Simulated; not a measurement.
Calculated with an electronic-structure code: Sr2AlO2, settings compared

Input:

```yaml
crystal:
  lattice:
    - [0.0, 3.915156, 0.0]
    - [3.915156, 0.0, 0.0]
    - [1.957578, 1.957578, -6.565358]
  atoms:
    - { symbol: Sr, position: [0.3409, 0.3409, 0.3182] }
    - { symbol: Sr, position: [0.6591, 0.6591, 0.6818] }
    - { symbol: Al, position: [0.0, 0.0, 0.0] }
    - { symbol: O, position: [0.1449, 0.1449, 0.7102] }
    - { symbol: O, position: [0.8551, 0.8551, 0.2898] }
  symmetry: { tolerance: 0.0003 }
kpoints:
  mp_grid: { grid: [5, 5, 5], shift: [0, 0, 0] }
magnetization:
  spin_polarized: false
scf:
  occupations: { method: fermi_dirac }
hamiltonian:
  pseudopotentials: { kind: paw }
  xc: pbe
basis:
  ecutwfc: 420
output:
  forces: true
  stress: true
  eigenvalues: true
```

Launch command:

```bash
dft run input.yaml --threads 1 --pin off --max-ram 2560MiB --backend cpu --events-out ev --progress --plain --runs-dir out
```

Origin of the cell: a known structure type with other elements, at an estimated volume, so it need not be a known compound.

The smearing width isn't typed, so it takes its default of 0.1 eV.

Output of this run (shortened):

```
SCF iter   1: F=—  HF=-8765.543302 eV  Δρ=2.53e-3  dr2=5.25e-3
SCF iter   2: F=—  HF=-8765.544535 eV  Δρ=1.69e-3  dr2=2.44e-3
SCF iter   3: F=—  HF=-8765.545079 eV  Δρ=9.64e-4  dr2=1.16e-3
SCF iter   4: F=—  HF=-8765.545189 eV  Δρ=3.83e-4  dr2=3.52e-4
SCF iter   5: F=—  HF=-8765.545178 eV  Δρ=1.65e-4  dr2=9.38e-5
SCF iter   6: F=—  HF=-8765.545121 eV  Δρ=4.28e-5  dr2=5.58e-6
SCF iter   7: F=—  HF=-8765.545120 eV  Δρ=1.19e-5  dr2=1.93e-7
SCF iter   8: F=-8765.545120 eV  HF=-8765.545120 eV  Δρ=3.86e-6  dr2=2.03e-8
SCF 1 converged in 8 iterations: F = -8765.545120 eV  dr2 = 2.03e-8
SCF converged after 8 iterations
Free energy (F): -8765.545120 eV
Harris-Foulkes:  -8765.545120 eV  (|F-HF|=7.64e-9)
Internal energy: -8765.503555 eV  (E = F + TS)
E sigma→0 (E₀):  -8765.524337 eV
Entropy (-TS):   -0.041565 eV (-8.313 meV/atom)
Fermi energy:    8.658837 eV
--- Per-component energies (eV) ---
  E_band       = -196.074493
  E_kinetic    = 861.707541
  E_local      = -2175.555246  (includes V_loc(G=0)·N_el)
  E_nonlocal   = 508.572809
  E_hartree    = 653.085141
  E_xc         = -534.573363
  E_vxc        = -542.165024  (∫ρ·V_xc dr)
  E_paw        = -6171.437639  (= ΣΔE_a)
  E_vpaw       = -154.807505  (= ΣTr[D̂ρ^β])
  E_aug_tail   = 0.004786  (compensation charges beyond the density's cutoff)
  E_ewald      = -1907.307584
  E_smearing   = -0.041565  (= −TS)
  Σ components = -8765.545120   (vs F -8765.545120, Δ=0.00e0)
--- Forces (eV/Å), atoms counted from 1 ---
  atom   1  Sr     0.000000    -0.000000     1.190911
  atom   2  Sr     0.000000    -0.000000    -1.190911
  atom   3  Al    -0.000000     0.000000     0.000000
  atom   4  O      0.000000     0.000000     1.027500
  atom   5  O      0.000000    -0.000000    -1.027500
  max |Σ_I F_I| component: 4.44e-16 eV/Å
--- Stress (GPa, compression-positive) ---
       -5.483358       0.000000       0.000000
        0.000000      -5.483358       0.000000
        0.000000       0.000000      -3.371438
  P = ⅓ Tr σ = -4.7794 GPa (-47.794 kbar)
```

The same input was run again with these changes:

1. `crystal.symmetry` { tolerance: 0.0003 } → { detect: false }
2. `basis.xc_grid` default → 1; `crystal.symmetry` { tolerance: 0.0003 } → { detect: false }; `scf.initial_density.chi_scale` default → 0.3
3. `scf.eigensolver.kind` default → davidson
4. `magnetization.spin_polarized` false → [1, 2]; `scf.max_iter` default → 60; typed moments: none

| run | end | SCF iterations | P (GPa) | max force component (eV/Å) | moment (μB) | ΔE(σ→0) (meV/atom) |
| --- | --- | --- | --- | --- | --- | --- |
| base | converged | 8 | -4.78 | 1.191 | – | 0 |
| 1 | converged | 8 | -4.78 | 1.191 | – | 0.00 |
| 2 | converged | 12 | -4.78 | 1.190 | – | 0.00 |
| 3 | converged | 8 | -4.78 | 1.191 | – | 0.00 |
| 4 | input refused | 0 | – | – | – | – |

Energies are compared only where functional, datasets, charge and starting cell are the same.

Caveats of the base run: no moments, though an odd count or open d shells may carry them; the k mesh is coarse if the cell is a metal.

The base run ran for 3.6 s on 1 thread of Arm Neoverse V1, on a shared host, peak memory 0.33 GiB, from the program's own first density.
